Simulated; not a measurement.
Input:

Input:
```yaml
crystal:
  lattice:
    - [4.4524687358, 0.0, 0.0]
    - [-2.2262343679, 3.8559510347, 0.0]
    - [0.0, 0.0, 2.7678834944]
  atoms:
    - { symbol: Ti, position: [0.0, 0.0, 0.0] }
    - { symbol: Ti, position: [0.3333333333, 0.6666666667, 0.5] }
    - { symbol: Ti, position: [0.6666666667, 0.3333333333, 0.5] }
kpoints:
  mp_grid: { grid: [11, 11, 15] }
basis: { xc_grid: 2 }
hamiltonian:
  xc: lda
  pseudopotentials: { paw: { folder: ./paw }, kind: paw }
scf:
  occupations: { method: gaussian, width: 0.1 }
relax:
  f_tol: 0.002
  max_steps: 60
  cell: { stress_tol: 0.015 }
output: { eigenvalues: true }
```

Output (shortened):

```
Pseudopotential: Ti, paw, valence charge 12
Functional definition: SPW92
Crystal: 3 atoms, lattice volume = 47.520 Å³
Basis set: ecut = 420 eV, 939 PW (Γ), exchange–correlation on 60×60×40 points (8 copies of the dense FFT grid, shifted against one another)
Bands: 22, of which v1, the nominal top of the filled ones, is band 18 counted from 1 (17 counted from 0)
Symmetry: 24 space group operations
Space group: P6/mmm (ITA 191), of the structure as read, at distance tolerance 3.6e-5 Å
k-points: 128 of 1815
SCF iter   1: F=—  HF=-7351.687186 eV  |F-HF|=—  |Δ(HF+E_count)|=         —  Δρ=6.48e-2  dr2=2.23e0  ethr=3.10e-3  ⟨swp⟩=3.1  Hψ=9753  notcnv=0
preconditioner: auto → none
SCF iter   2: F=—  HF=-7351.173936 eV  |F-HF|=—  |Δ(HF+E_count)|=   5.13e-1  Δρ=3.36e-2  dr2=6.98e-1  ethr=3.10e-3  ⟨swp⟩=2.1  Hψ=5080  notcnv=0
SCF iter   3: F=—  HF=-7351.004701 eV  |F-HF|=—  |Δ(HF+E_count)|=   1.69e-1  Δρ=5.05e-3  dr2=2.09e-2  ethr=1.94e-3  ⟨swp⟩=2.0  Hψ=4055  notcnv=0
SCF iter   4: F=—  HF=-7351.004355 eV  |F-HF|=—  |Δ(HF+E_count)|=   3.46e-4  Δρ=9.88e-4  dr2=4.32e-4  ethr=5.81e-5  ⟨swp⟩=1.9  Hψ=3758  notcnv=0
SCF iter   5: F=—  HF=-7351.004453 eV  |F-HF|=—  |Δ(HF+E_count)|=   9.79e-5  Δρ=3.61e-4  dr2=7.47e-5  ethr=1.20e-6  ⟨swp⟩=2.0  Hψ=4814  notcnv=0
SCF iter   6: F=—  HF=-7351.004435 eV  |F-HF|=—  |Δ(HF+E_count)|=   1.74e-5  Δρ=1.07e-4  dr2=1.00e-5  ethr=2.08e-7  ⟨swp⟩=2.0  Hψ=3779  notcnv=0
SCF iter   7: F=—  HF=-7351.004436 eV  |F-HF|=—  |Δ(HF+E_count)|=   2.58e-7  Δρ=1.84e-5  dr2=1.34e-7  ethr=2.78e-8  ⟨swp⟩=1.8  Hψ=3092  notcnv=0
SCF iter   8: F=-7351.004436 eV  HF=-7351.004436 eV  |F-HF|=2.61e-8  |Δ(HF+E_count)|=   3.39e-9  Δρ=6.25e-6  dr2=2.86e-8  ethr=2.78e-10  ⟨swp⟩=3.8  Hψ=8548  notcnv=0
the search or the solves at the SCF's close seem to have found levels that the self-consistency loop had missed (the run counts 1) …
SCF 1 converged in 8 iterations: F = -7351.004436 eV  dr2 = 2.86e-8
relax step   1: F+E_penalty+E_count = -7351.00443553 eV  Δ(F+E_penalty+E_count) = +0.000e0 eV  max|allowed force component| = 4.318e-16 eV/Å  Δτ_max = 0.0000 Å  P = +0.037 GPa  Ω = 47.520 Å³  (8 SCF iters, dr2 threshold 1.00e-7 eV, accepted)
Crystal: 3 atoms, lattice volume = 47.552 Å³
iter 1 solved again at ethr=3.43e-8 eV; its pass at ethr=3.10e-3 eV (dr2=1.23e-5 eV) is discarded
SCF iter   1: F=—  HF=-7351.004460 eV  |F-HF|=—  |Δ(HF+E_count)|=         —  Δρ=1.40e-4  dr2=1.46e-5  ethr=3.43e-8  ⟨swp⟩=2.0  Hψ=16209  notcnv=0
preconditioner: auto → none
SCF iter   2: F=—  HF=-7351.004458 eV  |F-HF|=—  |Δ(HF+E_count)|=   2.02e-6  Δρ=3.91e-5  dr2=7.94e-7  ethr=3.43e-8  ⟨swp⟩=2.0  Hψ=3267  notcnv=0
iter 3 did not close the SCF: its close was put off for the readings that it lacked (scf_convergence_deferred on its scf_iter line)
SCF iter   3: F=-7351.004458 eV  HF=-7351.004458 eV  |F-HF|=2.34e-8  |Δ(HF+E_count)|=   9.13e-8  Δρ=9.48e-6  dr2=3.89e-8  ethr=2.21e-9  ⟨swp⟩=1.9  Hψ=3191  notcnv=0
iter 4 did not close the SCF: its close was put off for the readings that it lacked (scf_convergence_deferred on its scf_iter line)
SCF iter   4: F=-7351.004458 eV  HF=-7351.004458 eV  |F-HF|=2.20e-10  |Δ(HF+E_count)|=   1.07e-9  Δρ=2.64e-6  dr2=1.57e-9  ethr=1.08e-10  ⟨swp⟩=2.1  Hψ=3685  notcnv=0
iter 5 did not close the SCF: its close was put off for the readings that it lacked (scf_convergence_deferred on its scf_iter line)
SCF iter   5: F=-7351.004458 eV  HF=-7351.004458 eV  |F-HF|=3.46e-11  |Δ(HF+E_count)|=  1.35e-10  Δρ=3.45e-7  dr2=5.77e-11  ethr=4.37e-12  ⟨swp⟩=2.0  Hψ=4973  notcnv=0
SCF iter   6: F=-7351.004458 eV  HF=-7351.004458 eV  |F-HF|=4.55e-12  |Δ(HF+E_count)|=  7.28e-12  Δρ=8.43e-8  dr2=6.08e-12  ethr=1.00e-12  ⟨swp⟩=1.0  Hψ=6144  notcnv=0
SCF 2 converged in 6 iterations: F = -7351.004458 eV  dr2 = 6.08e-12
relax step   2: F+E_penalty+E_count = -7351.00445832 eV  Δ(F+E_penalty+E_count) = -2.279e-5 eV  max|allowed force component| = 3.701e-17 eV/Å  Δτ_max = 0.0000 Å  P = -0.057 GPa  Ω = 47.552 Å³  energy of the carried Pulay correction = -4.917e-6 eV  (6 SCF …
Crystal: 3 atoms, lattice volume = 47.533 Å³
iter 1 solved again at ethr=3.84e-10 eV; its pass at ethr=3.10e-3 eV (dr2=1.38e-7 eV) is discarded
SCF iter   1: F=—  HF=-7351.004466 eV  |F-HF|=—  |Δ(HF+E_count)|=         —  Δρ=2.08e-5  dr2=2.02e-7  ethr=3.84e-10  ⟨swp⟩=2.0  Hψ=16620  notcnv=0
preconditioner: auto → none
iter 2 did not close the SCF: its close was put off for the readings that it lacked (scf_convergence_deferred on its scf_iter line)
SCF iter   2: F=-7351.004466 eV  HF=-7351.004465 eV  |F-HF|=8.75e-9  |Δ(HF+E_count)|=   2.23e-8  Δρ=7.86e-6  dr2=1.52e-8  ethr=3.84e-10  ⟨swp⟩=2.4  Hψ=4825  notcnv=0
iter 3 did not close the SCF: its close was put off for the readings that it lacked (scf_convergence_deferred on its scf_iter line)
SCF iter   3: F=-7351.004466 eV  HF=-7351.004466 eV  |F-HF|=1.56e-9  |Δ(HF+E_count)|=   1.19e-8  Δρ=1.96e-6  dr2=7.80e-10  ethr=4.22e-11  ⟨swp⟩=2.0  Hψ=3475  notcnv=0
iter 4 did not close the SCF: its close was put off for the readings that it lacked (scf_convergence_deferred on its scf_iter line)
SCF iter   4: F=-7351.004466 eV  HF=-7351.004466 eV  |F-HF|=4.55e-12  |Δ(HF+E_count)|=   1.90e-9  Δρ=3.70e-7  dr2=4.85e-11  ethr=2.17e-12  ⟨swp⟩=2.0  Hψ=3733  notcnv=0
iter 5 did not close the SCF: its close was put off for the readings that it lacked (scf_convergence_deferred on its scf_iter line)
SCF iter   5: F=-7351.004466 eV  HF=-7351.004466 eV  |F-HF|=9.09e-13  |Δ(HF+E_count)|=  1.55e-11  Δρ=4.06e-8  dr2=7.54e-13  ethr=1.00e-12  ⟨swp⟩=1.0  Hψ=2816  notcnv=0
SCF iter   6: F=-7351.004466 eV  HF=-7351.004466 eV  |F-HF|=1.82e-12  |Δ(HF+E_count)|=  9.09e-13  Δρ=3.83e-9  dr2=3.65e-15  ethr=1.00e-12  ⟨swp⟩=1.0  Hψ=6147  notcnv=0
SCF 3 converged in 6 iterations: F = -7351.004466 eV  dr2 = 3.65e-15
relax step   3: F+E_penalty+E_count = -7351.00446551 eV  Δ(F+E_penalty+E_count) = -7.192e-6 eV  max|allowed force component| = 9.869e-17 eV/Å  Δτ_max = 0.0000 Å  P = -0.003 GPa  Ω = 47.533 Å³  energy of the carried Pulay correction = -1.933e-6 eV  (6 SCF …
Crystal: 3 atoms, lattice volume = 47.533 Å³
iter 1 solved again at ethr=2.63e-8 eV; its pass at ethr=3.10e-3 eV (dr2=9.46e-6 eV) is discarded
SCF iter   1: F=—  HF=-7351.004470 eV  |F-HF|=—  |Δ(HF+E_count)|=         —  Δρ=1.24e-5  dr2=1.53e-9  ethr=2.63e-8  ⟨swp⟩=3.0  Hψ=17152  notcnv=0
preconditioner: auto → none
SCF iter   2: F=—  HF=-7351.004468 eV  |F-HF|=—  |Δ(HF+E_count)|=   1.92e-6  Δρ=6.20e-6  dr2=3.82e-10  ethr=4.24e-12  ⟨swp⟩=2.0  Hψ=5059  notcnv=0
SCF iter   3: F=—  HF=-7351.004468 eV  |F-HF|=—  |Δ(HF+E_count)|=   1.02e-8  Δρ=2.05e-7  dr2=1.38e-11  ethr=1.06e-12  ⟨swp⟩=1.0  Hψ=2816  notcnv=0
iter 4 did not close the SCF: its close was put off for the readings that it lacked (scf_convergence_deferred on its scf_iter line)
SCF iter   4: F=-7351.004468 eV  HF=-7351.004468 eV  |F-HF|=1.82e-12  |Δ(HF+E_count)|=  6.37e-12  Δρ=4.95e-8  dr2=8.59e-13  ethr=1.00e-12  ⟨swp⟩=1.0  Hψ=2816  notcnv=0
iter 5 did not close the SCF: its close was put off for the readings that it lacked (scf_convergence_deferred on its scf_iter line)
SCF iter   5: F=-7351.004468 eV  HF=-7351.004468 eV  |F-HF|=1.82e-12  |Δ(HF+E_count)|=  1.82e-12  Δρ=1.13e-8  dr2=3.46e-14  ethr=1.00e-12  ⟨swp⟩=1.0  Hψ=2816  notcnv=0
iter 6 did not close the SCF: its close was put off for the readings that it lacked (scf_convergence_deferred on its scf_iter line)
SCF iter   6: F=-7351.004468 eV  HF=-7351.004468 eV  |F-HF|=1.82e-12  |Δ(HF+E_count)|=  9.09e-13  Δρ=4.05e-9  dr2=5.92e-15  ethr=1.00e-12  ⟨swp⟩=1.0  Hψ=2816  notcnv=0
iter 7 did not close the SCF: its close was put off for the readings that it lacked (scf_convergence_deferred on its scf_iter line)
SCF iter   7: F=-7351.004468 eV  HF=-7351.004468 eV  |F-HF|=1.82e-12  |Δ(HF+E_count)|=  9.09e-13  Δρ=8.33e-10  dr2=2.49e-16  ethr=1.00e-12  ⟨swp⟩=1.0  Hψ=2816  notcnv=0
SCF iter   8: F=-7351.004468 eV  HF=-7351.004468 eV  |F-HF|=0.00e0  |Δ(HF+E_count)|=    0.00e0  Δρ=2.51e-10  dr2=2.71e-17  ethr=1.00e-12  ⟨swp⟩=1.6  Hψ=6284  notcnv=0
SCF 4 converged in 8 iterations: F = -7351.004468 eV  dr2 = 2.71e-17
relax step   4: F+E_penalty+E_count = -7351.00446782 eV  Δ(F+E_penalty+E_count) = -2.308e-6 eV  max|allowed force component| = 1.604e-16 eV/Å  Δτ_max = 0.0000 Å  P = -0.003 GPa  Ω = 47.533 Å³  stress off target by 4.17e-3 GPa  SCF on the basis re-selected at …
basis re-selected at this cell: Δ(F+E_penalty+E_count) = -2.308e-6 eV, ΔP =  0.000 GPa vs the last step
the relaxation is at rest under the 24 symmetry operations that the run kept from its start: a minimum is not shown …
SCF converged after 8 iterations
Stability not checked: this state was not tested for a lower state beside it, because too few of the mixer's solves of this state at the end of the SCF gave a …
Free energy (F): -7351.004468 eV
Harris-Foulkes:  -7351.004468 eV  (|F-HF|=0.00e0)
Internal energy: -7350.989909 eV  (E = F + TS)
E sigma→0 (E₀):  -7350.997188 eV
Entropy (-TS):   -0.014559 eV (-4.853 meV/atom)
Fermi energy:    14.343107 eV
--- Per-component energies (eV) ---
  E_band       = -423.748409
  E_kinetic    = 849.729118
  E_local      = -2490.087120  (includes V_loc(G=0)·N_el)
  E_nonlocal   = 195.941594
  E_hartree    = 992.687248
  E_xc         = -347.205109
  E_vxc        = -437.510342  (∫ρ·V_xc dr)
  E_paw        = -2983.068873  (= ΣΔE_a)
  E_vpaw       = -527.195905  (= ΣTr[D̂ρ^β])
  E_aug_tail   = -0.000249  (compensation charges beyond the density's cutoff)
  E_ewald      = -3569.964369
  E_core_change = 0.977852  (= ΣΔE_core)
  E_smearing   = -0.014559  (= −TS)
  E_closure    =  0.000000  (closes the sum)
  Σ components = -7351.004468   (vs F -7351.004468, Δ=0.00e0)
  [band-id]    e_kinetic+e_local+e_nonlocal+2·e_hartree+e_vxc+e_vpaw+e_augmentation_tail = -423.748408   (vs E_band -423.748409, Δ=3.09e-7)
--- Forces (eV/Å), atoms counted from 1 ---
  atom   1  Ti     0.00000000     0.00000000     0.00000000
  atom   2  Ti     0.00000000     0.00000000     0.00000000
  atom   3  Ti     0.00000000     0.00000000     0.00000000
  max |Σ_I F_I| component: 1.85e-16 eV/Å
--- Stress (GPa, compression-positive) ---
       -0.004169       0.000000       0.000000
        0.000000      -0.004169       0.000000
        0.000000       0.000000      -0.001878
  P = ⅓ Tr σ = -0.0034 GPa (-0.034 kbar)
--- Band table (eV; the first three rows and the last of 128) ---
  k-point 0: bands = ["-41.7920", "-41.5244", "-41.3032", "-18.4601", "-18.4601", "-18.4068", "-18.4068", "-17.9995", "-17.7562", "-17.6569", "-17.6216", "-17.6216", "8.1891", "12.1577", "13.6404", "13.6404", "13.7526", "13.7526", "14.3495", "15.0663", "15.7037", "15.7037"]
  k-point 1: bands = ["-41.7876", "-41.5223", "-41.3001", "-18.4543", "-18.4543", "-18.4033", "-18.4033", "-18.0226", "-17.7848", "-17.6802", "-17.6224", "-17.6224", "8.2971", "12.2473", "13.5549", "13.5549", "13.6919", "13.6919", "14.4942", "15.1601", "15.6599", "15.6599"]
  k-point 2: bands = ["-41.7751", "-41.5164", "-41.2915", "-18.4377", "-18.4377", "-18.3934", "-18.3934", "-18.0876", "-17.8653", "-17.7460", "-17.6249", "-17.6249", "8.6127", "12.4935", "13.3210", "13.3210", "13.5258", "13.5258", "14.9181", "15.4393", "15.5994", "15.5994"]
  k-point 127: bands = ["-41.6866", "-41.3702", "-41.3447", "-18.6927", "-18.5040", "-18.4542", "-18.2194", "-18.1493", "-18.1226", "-18.0268", "-17.9416", "-17.5499", "11.4786", "12.6312", "12.9343", "13.0903", "13.3218", "13.3514", "14.6949", "15.0042", "15.2266", "15.4006"]
--- Relaxed structure (3 steps of the walk, 3 accepted, 1 SCFs on fresh bases) ---
  F+E_penalty+E_count = -7351.00446782 eV   max|allowed force component| = 1.604e-16 eV/Å   (the final SCF, on the basis selected at the relaxed cell)
  cell:  # Å, volume = 47.5330 Å³
    - [4.450996912334012, 0.0, 0.0]
    - [-2.225498456167006, 3.854676398247352, 0.0]
    - [0.0, 0.0, 2.770447978212099]
  atoms:
    - { symbol: Ti, position: [0.0, 0.0, 3.622271631530685e-71] }
    - { symbol: Ti, position: [0.3333333333333333, 0.6666666666666666, 0.5] }
    - { symbol: Ti, position: [0.6666666666666666, 0.3333333333333333, 0.5] }
```

Cost: about 18 core-seconds (a rough figure) on shared cores.

This is a known high-pressure phase of the composition, computed here at zero pressure and temperature. The cell was relaxed with LDA under the symmetry of its start; its stability against distortions is not shown here. No spin polarisation was allowed.

Potentials: the earlier of the program's two PAW sets. The files were generated under PBE; for other functionals the program regenerates the frozen cores, and for LDA and PBEsol the local potential too.

The program is a plane-wave DFT code.
